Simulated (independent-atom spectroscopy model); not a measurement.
## EuMgH₄: X-ray fluorescence

Material: EuMgH₄, density 4.246 g/cm³ (from a DFT-relaxed cell). Calculated with the Sherman equation for a thick sample under monochromatic light: primary fluorescence only, ideal detector. Only a fixed set of main lines is modelled (Kα, Kβ; from Sc Lℓ, Lη, Lα, Lβ1-4,6,15, Lγ1-3; from Gd Mα and Mβ, which are rough), and Siegbahn partners within 80 eV are merged at their weighted mean. Lines under 1 keV or 0.3 % are left out.

Input settings:

```yaml
task: "xrf"
elements: ["Eu", "Mg", "H"]
counts: [1, 1, 4]
density: 4.246   # g/cm^3
photon_energy: 15.0   # keV
incidence_angle: 60   # deg
take_off_angle: 40   # deg
```

Conditions: 15 keV photons, incidence 60°, take-off 40° from the surface.

```
energy (keV)  assignment  relative intensity  depth (μm)
       5.177       Eu Lℓ                 3.2         4.3
       5.817       Eu Lη                 1.6         5.5
       5.843    Eu Lα1,2               100.0         5.6
       6.438      Eu Lβ4                11.5         6.7
       6.457      Eu Lβ1                73.1         6.8
       6.571      Eu Lβ3                17.2         7.0
       6.617      Eu Lβ6                 1.2         7.1
       6.844   Eu Lβ2,15                22.7         7.5
       7.484      Eu Lγ1                 8.0         4.3
       7.784    Eu Lγ2,3                 3.6         3.6
```

The depth is the 1/e sampling depth of each line in this geometry.

No peak is listed for Mg, H: its lines are not excited, lie outside the range or fall under the cut.
